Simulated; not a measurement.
**Notes on a calculation: CmGe3 in the AuCu3-type structure**

Computed with an electronic-structure code (plane waves, PAW, 420 eV cutoff): PBE+U (U_eff = 4 eV on Cm 5f), scalar-relativistic, collinear spin, Γ-centred 8×8×4 mesh, 0.05 eV Gaussian smearing; PAW files: the program's generated set soft_2.

This is a trial structure made by placing the elements on a prototype's sites, so it needn't be the stable form.

Starting cell:

```
Cm Ge
1.0
     4.48406    0.00000    0.00000
     0.00000    4.48406    0.00000
     0.00000    0.00000    4.48406
Cm Ge
1 3
Direct
  0.00000 0.00000 0.00000
  0.00000 0.50000 0.50000
  0.50000 0.50000 0.00000
  0.50000 0.00000 0.50000
```

Moments typed, the run going on from the state of an earlier one (μB, in the order of the atoms): 7.0, 0.0, 0.0, 0.0.

The first steps of the search for zero pressure:

```tsv
run	level	k-mesh	kind	V (Å³/atom)	P (GPa)	gap on the mesh (eV)	largest moment (μB)
1	PBE+U	4×4×4	fixed cell	22.54	-4.5	metal	6.85
2	PBE+U	4×4×4	fixed cell	21.86	-3.1	metal	6.82
```

Q: At which volume does PBE+U reach zero pressure?

A: 20.87 Å³/atom, about 7.4 % under the start.

The steps that followed:

```tsv
run	level	k-mesh	kind	V (Å³/atom)	P (GPa)	E − E(final) (meV/atom)	gap on the mesh (eV)	largest moment (μB)
3	PBE+U	4×4×4	fixed cell	20.77	0.1	–	metal	6.78
4	PBE+U	8×8×8	fixed cell	20.77	0.5	6.1	metal	6.83
5	PBE+U	8×8×8	fixed cell	20.85	0.2	5.9	metal	6.84
6	PBE+U	8×8×8	fixed cell	20.91	0.0	5.8	metal	6.84
7	PBE+U	8×8×4	shape and atoms relaxed, volume fixed, new magnetic order	20.91	-0.1	0.0	metal	6.88
8	PBE+U	8×8×4	shape and atoms relaxed, volume fixed, new magnetic order	20.83	0.2	0.0	metal	6.88
9	PBE+U	8×8×4	shape and atoms relaxed, volume fixed, new magnetic order	20.87	0.0	0.0	metal	6.88
```

Cell and atoms are those of this level's equilibrium.

The final structure (symmetry read at 0.01 Å). Symmetry: Pm-3m, No. 221, cubic system. The conventional cell has a = 4.371 Å, b = 4.371 Å, c = 4.371 Å, α = 90.00°, β = 90.00°, γ = 90.00°. Cm (site symmetry m-3m) has 12 Ge at 3.09 Å as nearest neighbours. Ge (site symmetry 4/mmm) has 4 Cm at 3.09 Å and 8 Ge at 3.09 Å as nearest neighbours. Ge (site symmetry 4/mmm) is surrounded by 4 Cm at 3.09 Å and 8 Ge at 3.09 Å. (Neighbours are counted to 15 % beyond the shortest distance.)

- Of 6 converged starts of the open shells, 6 reached the lowest state found.
- Among 6 magnetic starts the lowest energy, to 0.5 meV/atom, came from: antiferromagnetic, doubled cell, propagation vector (0, 0, 1/2). The next state (antiferromagnetic, doubled cell, propagation vector (0, 1/2, 1/2)) lies 2.5 meV/atom higher.
- At the final geometry the gap, band path included, is zero (metallic) and the site spin moments are Cm 6.88, -6.88 μB.
- The equation of state gives B0 = 70 GPa and B0′ = 4.4.
- The runs in the table took roughly 15 core-minutes.

Scalar-relativistic only: spin–orbit splittings of the heavy atoms' levels are missing. The run wasn't fully tested for a lower electronic state. Site moments are of spin, integrated over atomic spheres.
